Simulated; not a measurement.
**ThSiAu: frozen-core PAW against all-electron methods**

```
Th Si Au
1.0
     4.28404    0.00000    0.00000
    -2.14202    3.71009    0.00000
     0.00000    0.00000    4.20473
Th Si Au
1 1 1
Direct
  0.00000 0.00000 0.00000
  0.33333 0.66667 0.50000
  0.66667 0.33333 0.50000
```

Atoms are numbered in the order listed.

Conventional cell: a = 4.284 Å, b = 4.284 Å, c = 4.205 Å, α = 90.00°, β = 90.00°, γ = 120.00°. Around Th (atom 1) lie 6 Si at 3.25 Å and 6 Au at 3.25 Å. Si (atom 2) has 3 Au at 2.47 Å as nearest neighbours. Around Au (atom 3) lie 3 Si at 2.47 Å.

Structure from Materials Project entry mp-9164 (possibly hypothetical), not relaxed further.

Spin–orbit coupling is left out, though it moves levels of the heavy atoms by tenths of an eV or more.

All numbers are computed: DFT, PBEsol, PAW with the program's default frozen-core files, scalar-relativistic; DFT, PBEsol, all-electron PAW with datasets made for the crystal, scalar-relativistic; DFT, PBEsol, all-electron LAPW, scalar-relativistic.

For PAW: a Γ-centred 9×9×8 k mesh, Fermi–Dirac smearing of 0.03 eV, cutoff 420 eV, no spin polarisation; the PAW files were made with PBE, and the program remakes their frozen cores for this functional. The crystal-made all-electron datasets (AE datasets) take a cutoff of 280 eV at this cell. LAPW targets a basis error of 1 meV/atom. The runs share mesh, smearing and spin set-up. Plane-wave (PAW) pressures include the program's estimate of the Pulay term.

Stress and pressure are positive in compression.

Spin–orbit coupling is left out, which moves gradients at and beside heavy atoms by some per cent and at worst by a factor of two.

In a metal, gradients converge slowly with the k mesh: the values move by tens of per cent from one mesh to another, at times in sign, so only the comparison on one mesh counts.

Levels count from the Fermi level.

```csv
quantity,PAW,AE datasets,LAPW
pressure (GPa),-3.42,-3.39,-3.39
stress xx (GPa),-3.04,-3.02,-3.02
stress zz (GPa),-4.16,-4.13,-4.12
highest filled level at L (eV),-0.125,-0.124,-0.124
lowest empty level at L (eV),?,1.621,1.621
highest filled level at M (eV),-0.297,-0.297,-0.297
lowest empty level at M (eV),?,1.247,1.247
highest filled level at H (eV),-0.204,-0.204,-0.204
lowest empty level at H (eV),1.599,1.611,1.611
field gradient Vzz at Th1 (10²¹ V/m²),4.39,4.37,–
field gradient Vzz at Si2 (10²¹ V/m²),?,-1.30,–
field gradient Vzz at Au3 (10²¹ V/m²),10.13,10.39,–
```

Question: Give the missing entry: row "field gradient Vzz at Si2 (10²¹ V/m²)", column "PAW".

Answer: -1.24.

Question: Fill in "PAW" for the row "lowest empty level at L (eV)".

Answer: 1.609.

Question: What belongs in the row "lowest empty level at M (eV)", column "PAW"?

Answer: 1.238.

Timing: 3 timed runs behind this (inputs of 3 atoms) took 44 s to 2.8 min of wall time each, on one thread (processor not recorded). The program was a development build.
